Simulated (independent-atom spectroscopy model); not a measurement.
## X-ray reflectivity of LiNbO₃ / BN / GaN

Calculated: specular X-ray reflectivity by Parratt recursion with Névot-Croce roughness and Henke factors; no beam divergence or background; θ is the grazing angle of incidence, not 2θ. Photon energy 6930.3 eV; layers from the top.

| layer | density (g/cm³) | thickness (nm) | roughness of its top (nm) |
| --- | --- | --- | --- |
| LiNbO₃ | 4.62 | 11.2 | 0.53 |
| BN | 1.99 | 4.94 | 0.5 |
| GaN | 6.15 | substrate | 0.86 |

(θ (°), log₁₀ R): (0.100, -0.01), (0.150, -0.02), (0.200, -0.03), (0.250, -0.05), (0.300, -0.08), (0.350, -0.41), (0.400, -0.28), (0.450, -0.60), (0.500, -1.09), (0.550, -2.08), (0.600, -2.31), (0.650, -1.80), (0.700, -1.74), (0.750, -1.92), (0.800, -2.30), (0.850, -3.00), (0.900, -3.67), (0.950, -3.19), (1.000, -3.08), (1.050, -3.23), (1.100, -3.51), (1.150, -3.53), (1.200, -3.34), (1.250, -3.26), (1.300, -3.35), (1.350, -3.64), (1.400, -4.30), (1.450, -5.66), (1.500, -4.20), (1.550, -3.84), (1.600, -3.75), (1.650, -3.83), (1.700, -4.07), (1.750, -4.49), (1.800, -5.19), (1.850, -5.44), (1.900, -4.99), (1.950, -4.80), (2.000, -4.74), (2.050, -4.76), (2.100, -4.81), (2.150, -4.91), (2.200, -5.09), (2.250, -5.41), (2.300, -5.96), (2.350, -6.28), (2.400, -5.75), (2.450, -5.45), (2.500, -5.34), (2.550, -5.36), (2.600, -5.51), (2.650, -5.79), (2.700, -6.26), (2.750, -7.04), (2.800, -6.84), (2.850, -6.36), (2.900, -6.16), (2.950, -6.10), (3.000, -6.15), (3.050, -6.28)

The reflectivity stays below one half from 0.45° on. Away from its ends the grid shows 8 minima deeper than 0.02 in log₁₀ R, and log₁₀ R is -6.3 at 3.05°.
